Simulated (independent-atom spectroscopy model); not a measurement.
**X-ray reflectivity of V / GaN**

Simulated: specular X-ray reflectivity by Parratt recursion with Névot-Croce roughness and Henke factors; no beam divergence or background; θ is the grazing angle of incidence, not 2θ. Photon energy 8047.8 eV; layers from the top.

| layer | density (g/cm³) | thickness (nm) | roughness of its top (nm) |
| --- | --- | --- | --- |
| V | 5.33 | 5.93 | 0.13 |
| GaN | 6.15 | substrate | 0.19 |

```
θ (°)  log₁₀ R
  0.1    -0.03
 0.15    -0.04
  0.2    -0.06
 0.25    -0.08
  0.3    -0.13
 0.35    -0.75
  0.4    -1.39
 0.45    -1.70
  0.5    -1.88
 0.55    -2.01
  0.6    -2.13
 0.65    -2.24
  0.7    -2.37
 0.75    -2.49
  0.8    -2.63
 0.85    -2.78
  0.9    -2.94
 0.95    -3.09
    1    -3.24
 1.05    -3.36
  1.1    -3.46
 1.15    -3.52
  1.2    -3.55
 1.25    -3.58
  1.3    -3.60
 1.35    -3.63
  1.4    -3.68
 1.45    -3.73
  1.5    -3.80
 1.55    -3.89
  1.6    -3.99
 1.65    -4.09
  1.7    -4.19
 1.75    -4.29
  1.8    -4.36
 1.85    -4.40
  1.9    -4.42
 1.95    -4.43
    2    -4.43
 2.05    -4.43
  2.1    -4.45
 2.15    -4.48
  2.2    -4.52
 2.25    -4.57
  2.3    -4.64
 2.35    -4.72
  2.4    -4.81
 2.45    -4.89
  2.5    -4.96
 2.55    -5.01
```

The reflectivity stays below one half from 0.35° on. Away from its ends the grid shows no minima deeper than 0.02 in log₁₀ R, and log₁₀ R is -5.0 at 2.55°.
